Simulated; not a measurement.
All numbers below come from an electronic-structure code, DFT PBE, scalar-relativistic, plane waves, PAW. All cells share a 420 eV cutoff and Γ-centred k meshes spaced at most about 0.3 Å⁻¹ (about 0.25 or finer for metals, 2π included). Spin is collinear in cells that carry moments; the others ran without spin or lost their moments.

Each guess is relaxed in cell and atoms at zero pressure, on a coarse mesh first where it starts far from rest and then on a converged one. The steps can't lower the symmetry of the start, but it can rise. Energies are static (0 K, no zero-point motion).

Two unrelaxed guesses for ZrInBr3:

A.

```
CELL_PARAMETERS angstrom
5.15861 0.00000 0.00000
0.00000 5.15861 0.00000
0.00000 0.00000 5.15861
ATOMIC_POSITIONS crystal
Zr 0.50000 0.50000 0.50000
In 0.00000 0.00000 0.00000
Br 0.00000 0.50000 0.50000
Br 0.50000 0.00000 0.50000
Br 0.50000 0.50000 0.00000
```

B.

```
CELL_PARAMETERS angstrom
4.98878 0.00000 0.00000
0.00000 4.98878 0.00000
0.00000 0.00000 4.98878
ATOMIC_POSITIONS crystal
Zr 0.00000 0.00000 0.00000
In 0.50000 0.50000 0.50000
Br 0.00000 0.50000 0.50000
Br 0.50000 0.00000 0.50000
Br 0.50000 0.50000 0.00000
```

Question: Do they relax into the same structure? If not, which is lower?

Answer: No. A ends lower, by 0.91 eV/atom. A: Pm-3m at 27.5 Å³/atom → Pm-3m (cubic perovskite type) at 31.5 Å³/atom; B: Pm-3m at 24.8 Å³/atom → Pm-3m (cubic perovskite type) at 35.7 Å³/atom. Counting Br atoms around In and Zr (those within 1.25 times the shortest such distance or 1.15 times the sum of covalent radii; the shortest distance is added where it is long for a bond), the end of A has Zr 6, In 12 from 3.8 Å and the end of B has Zr 12 from 4.0 Å, In 6. End of A. Conventional cell: a = 5.400 Å. Zr has 6 Br at 2.70 Å; In has 12 Br at 3.82 Å (long contacts); Br has 2 Zr at 2.70 Å, 4 In at 3.82 Å and 8 Br at 3.82 Å. End of B. Conventional cell: a = 5.628 Å. Zr is surrounded by 12 Br at 3.98 Å; In is surrounded by 6 Br at 2.81 Å; around Br lie 2 In at 2.81 Å, 4 Zr at 3.98 Å and 8 Br at 3.98 Å.

Ends held by symmetry can be saddle points. The magnetic state reached may not be the lowest. Some types were kept out of the candidates beforehand, so the set may lack a known form.
